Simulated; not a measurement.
# BiTe at a changed volume — field gradients at the nuclei

The cell is a COD entry, relaxed with PBE at fixed cell and then changed (volume scaled by 1.04, ions relaxed).

```cif
data_BiTe
_symmetry_space_group_name_H-M 'P-3m1'
_symmetry_Int_Tables_number 164
_cell_length_a 4.4802
_cell_length_b 4.4802
_cell_length_c 24.3665
_cell_angle_alpha 90.000
_cell_angle_beta 90.000
_cell_angle_gamma 120.000
loop_
_atom_site_label
_atom_site_type_symbol
_atom_site_symmetry_multiplicity
_atom_site_Wyckoff_symbol
_atom_site_fract_x
_atom_site_fract_y
_atom_site_fract_z
Bi1 Bi 2 c 0.0000 0.0000 0.1260
Bi3 Bi 2 d 0.3333 0.6667 0.2908
Bi5 Bi 2 d 0.6667 0.3333 0.4657
Te7 Te 2 d 0.3333 0.6667 0.0564
Te9 Te 2 d 0.6667 0.3333 0.2090
Te11 Te 2 c 0.0000 0.0000 0.3612
```

One atom of each set is listed.

Computed with an electronic-structure code: DFT, PBE, plane waves and PAW, scalar-relativistic, 420 eV cutoff, Γ-centred 11×11×2 k-points, Fermi–Dirac smearing 0.05 eV.

C_Q = eQV_zz/h, which is 24.18 MHz for Q = 1 b and V_zz = 10²¹ V/m²; η = (V_xx − V_yy)/V_zz.

²⁰⁹Bi: I = 9/2, Q = -516.0 mb. Q values from Pyykkö, Mol. Phys. 116, 1328 (2018).

```csv
site,atoms,first shell,V_zz (10²¹ V/m²),η,C_Q (MHz)
Bi1,2,6 Te at 3.09–3.28 Å,-0.34,0.00,4.20
Bi3,2,6 Te at 3.10–3.27 Å,1.40,0.00,-17.5
Bi5,2,"3 Bi at 3.08 Å, 3 Te at 3.63 Å",4.97,0.00,-62.0
Te7,2,3 Bi at 3.09 Å,-3.90,0.00,–
Te9,2,6 Bi at 3.27–3.28 Å,6.91,0.00,–
Te11,2,6 Bi at 3.10–3.63 Å,-1.33,0.00,–
```

An axis of threefold or higher order runs through Bi1, Bi3, Bi5, Te7, Te9 and Te11, so V_zz lies along it and η is zero.

Te has no stable isotope with a ground-state quadrupole moment in the table, so no C_Q is given.

With no gap above 0.1 eV, as in a metal, the gradients can converge slowly in k. Spin–orbit coupling is left out, which by the program's warning shifts gradients at and beside heavy atoms such as Bi by some per cent, and by up to a factor of two.

Run time: the run behind this (12 atoms in its input) needed 87 s of wall time on 4 threads of Intel Xeon Platinum 8259CL (Skylake/Cascade Lake), with a peak memory of 2.2 GiB. Launch command: `dft run input.yaml --threads 4 --pin off --max-ram 8192MiB --backend cpu --events-out ev --progress --plain --runs-dir out`. The host was shared, and the program was a development build.
